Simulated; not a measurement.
# Molecular dynamics of ThPtSi

Computed with an electronic-structure code (plane waves, PAW, 420 eV cutoff): PBE, scalar-relativistic, no spin polarisation, Γ-centred 4×4×4 mesh, 0.05 eV Gaussian smearing; PAW files: the program's generated set soft_2.

The chain of runs began from a structure of the Materials Project database, expanded in volume; all values here are this work's own. Such entries can be computed or ordered models and not known phases.

A 1×1×2 supercell of the relaxed crystal (12 atoms) starts from its ideal positions with Maxwell–Boltzmann velocities for 300 K; NVT with a Nosé–Hoover thermostat, time step 1.5 fs.

```yaml
crystal:
  lattice:
    - [-1.9967917496, 2.1010031669, 7.6554529021]
    - [1.9967917496, -2.1010031669, 7.6554529021]
    - [3.9935834991, 4.2020063339, -15.3109058042]
  atoms:
    - { symbol: Pt, position: [0.6937856429, 0.9437856429, 0.375] }
    - { symbol: Pt, position: [0.3062143571, 0.0562143571, 0.125] }
    - { symbol: Si, position: [0.538788469, 0.788788469, 0.375] }
    - { symbol: Si, position: [0.461211531, 0.211211531, 0.125] }
    - { symbol: Th, position: [0.1217293162, 0.3717293162, 0.375] }
    - { symbol: Th, position: [0.8782706838, 0.6282706838, 0.125] }
    - { symbol: Pt, position: [0.6937856429, 0.9437856429, 0.875] }
    - { symbol: Pt, position: [0.3062143571, 0.0562143571, 0.625] }
    - { symbol: Si, position: [0.538788469, 0.788788469, 0.875] }
    - { symbol: Si, position: [0.461211531, 0.211211531, 0.625] }
    - { symbol: Th, position: [0.1217293162, 0.3717293162, 0.875] }
    - { symbol: Th, position: [0.8782706838, 0.6282706838, 0.625] }
basis:
  ecutwfc: 420
  ecutrho_ratio: 4
kpoints:
  mp_grid: { grid: [4, 4, 4] }
hamiltonian:
  xc: pbe
scf:
  occupations: { method: gaussian, width: 0.05 }
output:
  forces: true
  stress: true
  eigenvalues: true
md:
  timestep: 1.5
  n_steps: 30
  ensemble: nvt_nose_hoover
  temperature: 300
  initial_velocities: maxwell_boltzmann
  seed: 124804
```

Launched as:
```sh
dft run input.yaml --threads 8 --pin off --max-ram 12288MiB --backend cpu --events-out ev --progress --plain --runs-dir out
```

Question: How do temperature, potential energy and pressure develop over the first steps?

Answer: Kinetic energy flows into the lattice: the temperature goes from 300 K to a minimum of 156 K at 31.5 fs and stands at 158 K after 45 fs, with the potential energy 18 meV/atom over the start. Starting from the bottom of their wells, the modes swing together and trade kinetic for potential energy, and the thermostat adds or takes energy besides: kinetic plus potential energy has changed by 1 meV/atom at the last step. The run is far too short for thermal averages. The temperature counts 3N − 3 degrees of freedom, and the pressure holds the kinetic part.

| t (fs) | T (K) | E_pot − E_pot(0) (meV/atom) | P (GPa) | rms shift (Å) | drift of the conserved energy (meV/atom) |
| --- | --- | --- | --- | --- | --- |
| 0.0 | 300 | 0.0 | 0.27 | 0.000 | 0.00 |
| 4.5 | 290 | 1.2 | 0.23 | 0.016 | 0.00 |
| 9.0 | 263 | 4.5 | 0.23 | 0.032 | 0.01 |
| 13.5 | 228 | 8.6 | 0.26 | 0.046 | 0.02 |
| 18.0 | 195 | 12.5 | 0.29 | 0.058 | 0.02 |
| 22.5 | 172 | 15.4 | 0.32 | 0.067 | 0.03 |
| 27.0 | 160 | 16.9 | 0.34 | 0.074 | 0.02 |
| 31.5 | 156 | 17.4 | 0.36 | 0.079 | 0.02 |
| 36.0 | 157 | 17.4 | 0.38 | 0.083 | 0.02 |
| 40.5 | 158 | 17.5 | 0.41 | 0.086 | 0.02 |
| 45.0 | 158 | 17.9 | 0.46 | 0.087 | 0.02 |

Question: At t = 42.0 fs the atoms stand as follows. Give the forces (eV/Å).
```xyz
12
Lattice="-1.997 2.101 7.655 1.997 -2.101 7.655 3.994 4.202 -15.311" Properties=species:S:1:pos:R:3 pbc="T T T"
Pt    2.043    1.050    6.781
Pt   -0.051    1.080    0.881
Si    1.983    0.899    4.421
Si    0.048    1.060    3.207
Th    2.029    1.082   -2.016
Th   -0.055    1.096    9.592
Pt    3.985    3.149   -0.826
Pt    1.986    3.129   -6.769
Si    4.108    3.136   -3.217
Si    2.032    3.014   -4.384
Th    3.984    3.121   -9.666
Th    2.028    3.137    2.030
```

Answer: 
```tsv
atom	Fx	Fy	Fz
Pt1	-0.19	0.02	0.01
Pt2	0.08	-0.01	-0.38
Si3	0.33	0.56	0.02
Si4	-0.30	0.12	0.15
Th5	0.14	-0.47	0.50
Th6	0.29	-0.57	-0.05
Pt7	0.08	0.04	-0.22
Pt8	0.12	-0.01	0.07
Si9	-0.83	0.09	0.09
Si10	0.07	0.64	-0.13
Th11	0.14	-0.23	0.33
Th12	0.07	-0.17	-0.39
```

Cost: 5.6 min on 8 threads of Arm Neoverse V1, with other jobs on the host, peak memory 1.9 GiB.

These numbers lack spin–orbit coupling. The k-mesh is coarse, so small energy differences aren't converged.
